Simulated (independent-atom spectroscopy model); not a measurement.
X-ray reflectivity of La / WSe₂ / MgF₂ / InP

Calculated: specular X-ray reflectivity by Parratt recursion with Névot-Croce roughness and Henke factors; no beam divergence or background; θ is the grazing angle of incidence, not 2θ. Photon energy 8047.8 eV; layers from the top.

```csv
layer,density (g/cm³),thickness (nm),roughness of its top (nm)
La,6.09,4.03,0.7
WSe₂,9.22,10.6,0.78
MgF₂,2.96,6.25,0.35
InP,4.81,substrate,0.31
```

(θ (°), log₁₀ R): (0.100, -0.04), (0.150, -0.06), (0.200, -0.09), (0.250, -0.12), (0.300, -0.19), (0.350, -0.29), (0.400, -0.50), (0.450, -1.11), (0.500, -2.37), (0.550, -1.83), (0.600, -2.05), (0.650, -2.97), (0.700, -3.32), (0.750, -2.65), (0.800, -2.48), (0.850, -2.50), (0.900, -2.76), (0.950, -3.61), (1.000, -3.80), (1.050, -2.97), (1.100, -2.81), (1.150, -2.98), (1.200, -3.49), (1.250, -4.82), (1.300, -4.16), (1.350, -3.83), (1.400, -3.87), (1.450, -4.08), (1.500, -4.39), (1.550, -4.76), (1.600, -4.59), (1.650, -4.25), (1.700, -4.15), (1.750, -4.29), (1.800, -4.58), (1.850, -4.67), (1.900, -4.54), (1.950, -4.53), (2.000, -4.73), (2.050, -5.13)

The reflectivity stays below one half from 0.4° on. Away from its ends the grid shows 6 minima deeper than 0.02 in log₁₀ R, and log₁₀ R is -5.1 at 2.05°.
